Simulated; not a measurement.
MnPt$_{3}$:
```xyz
4
Lattice="3.9092 0.0000 0.0000 0.0000 3.9092 0.0000 0.0000 0.0000 3.9092" Properties=species:S:1:pos:R:3 pbc="T T T"
Mn     0.0000     0.0000     0.0000
Pt     0.0000     1.9546     1.9546
Pt     1.9546     0.0000     1.9546
Pt     1.9546     1.9546     0.0000
```
The run started spin-polarised and ended ferromagnetic.

Relaxed with r²SCAN.

Which orbitals make up the states near the Fermi level at the r²SCAN level (PAW)?

Within 0.5 eV of the Fermi level: Pt 5d 77 %, Mn 3d 8 %, Pt 6s 6 %. Projections are on Löwdin-orthogonalised atomic valence shells; empty p or d shells of many metals are not among them.

Tabulate the density of states.

States/eV per cell of 4 atoms, in 0.25 eV bins, energy from the Fermi level.

| E (eV) | total | Pt 5d | Mn 3d | Pt 6s |
|---|---|---|---|---|
| -7.85 | 0.62 | 0.07 | 0.00 | 0.46 |
| -7.60 | 0.81 | 0.13 | 0.01 | 0.58 |
| -7.35 | 0.91 | 0.20 | 0.02 | 0.61 |
| -7.10 | 1.27 | 0.47 | 0.05 | 0.68 |
| -6.85 | 1.71 | 0.94 | 0.09 | 0.61 |
| -6.60 | 2.01 | 1.28 | 0.12 | 0.47 |
| -6.35 | 3.70 | 2.34 | 0.29 | 0.73 |
| -6.10 | 5.41 | 3.67 | 0.41 | 0.92 |
| -5.85 | 6.31 | 4.89 | 0.47 | 0.69 |
| -5.60 | 5.85 | 4.93 | 0.41 | 0.37 |
| -5.35 | 5.06 | 4.37 | 0.36 | 0.20 |
| -5.10 | 4.71 | 4.07 | 0.36 | 0.17 |
| -4.85 | 4.26 | 3.68 | 0.34 | 0.12 |
| -4.60 | 4.65 | 3.85 | 0.54 | 0.14 |
| -4.35 | 5.18 | 4.23 | 0.65 | 0.16 |
| -4.10 | 5.72 | 4.72 | 0.67 | 0.19 |
| -3.85 | 5.97 | 4.86 | 0.67 | 0.26 |
| -3.60 | 7.38 | 5.43 | 1.41 | 0.30 |
| -3.35 | 7.76 | 5.26 | 1.99 | 0.28 |
| -3.10 | 4.57 | 2.90 | 1.31 | 0.19 |
| -2.85 | 5.71 | 3.76 | 1.52 | 0.22 |
| -2.60 | 6.35 | 4.47 | 1.49 | 0.23 |
| -2.35 | 6.93 | 4.77 | 1.78 | 0.22 |
| -2.10 | 5.59 | 4.14 | 1.11 | 0.19 |
| -1.85 | 6.41 | 5.07 | 1.01 | 0.18 |
| -1.60 | 5.55 | 4.60 | 0.63 | 0.15 |
| -1.35 | 4.47 | 3.61 | 0.61 | 0.12 |
| -1.10 | 4.49 | 3.50 | 0.74 | 0.11 |
| -0.85 | 6.51 | 4.50 | 1.52 | 0.17 |
| -0.60 | 4.54 | 2.97 | 0.94 | 0.20 |
| -0.35 | 2.75 | 1.94 | 0.32 | 0.17 |
| -0.10 | 2.82 | 2.23 | 0.22 | 0.16 |
| 0.15 | 2.73 | 2.21 | 0.17 | 0.17 |
| 0.40 | 1.99 | 1.57 | 0.12 | 0.14 |
| 0.65 | 1.10 | 0.70 | 0.08 | 0.12 |
| 0.90 | 0.86 | 0.40 | 0.09 | 0.15 |
| 1.15 | 0.58 | 0.18 | 0.06 | 0.12 |
| 1.40 | 0.48 | 0.14 | 0.04 | 0.09 |
| 1.65 | 0.80 | 0.20 | 0.24 | 0.10 |
| 1.90 | 2.88 | 0.63 | 1.46 | 0.32 |
| 2.15 | 4.76 | 1.04 | 2.75 | 0.51 |
| 2.40 | 6.11 | 1.35 | 3.63 | 0.63 |
| 2.65 | 3.36 | 0.51 | 2.18 | 0.33 |
| 2.90 | 2.35 | 0.30 | 1.45 | 0.25 |
| 3.15 | 1.97 | 0.25 | 1.19 | 0.20 |
| 3.40 | 1.46 | 0.19 | 0.76 | 0.18 |
| 3.65 | 0.86 | 0.11 | 0.25 | 0.16 |
| 3.90 | 0.89 | 0.10 | 0.26 | 0.15 |
| 4.15 | 1.58 | 0.15 | 0.65 | 0.25 |
| 4.40 | 1.45 | 0.14 | 0.49 | 0.27 |
| 4.65 | 1.15 | 0.10 | 0.29 | 0.24 |

Space group Pm-3m (Cu3Au type). The first step of the workflow began from a Materials Project structure, measured or hypothetical; the Crystallography Open Database files this formula in space group No. 221, but the cells were not matched. Its standing as an ambient phase is unchecked. Symmetry was held in the r²SCAN relaxation; whether a distortion lowers the energy is not shown. Magnetic state: ferromagnetic, chosen from 4 collinear starts compared on coarse meshes (ties went to the first, and starts can fall back to one state), not a proven ground state. Other orbital occupations within this spin state were not tried. For itinerant 3d metals, meta-GGAs of the SCAN family and hybrids are commonly reported to give too large moments. Spin–orbit coupling is left out wherever it is not named.

Potentials: the later of the program's two PAW sets.
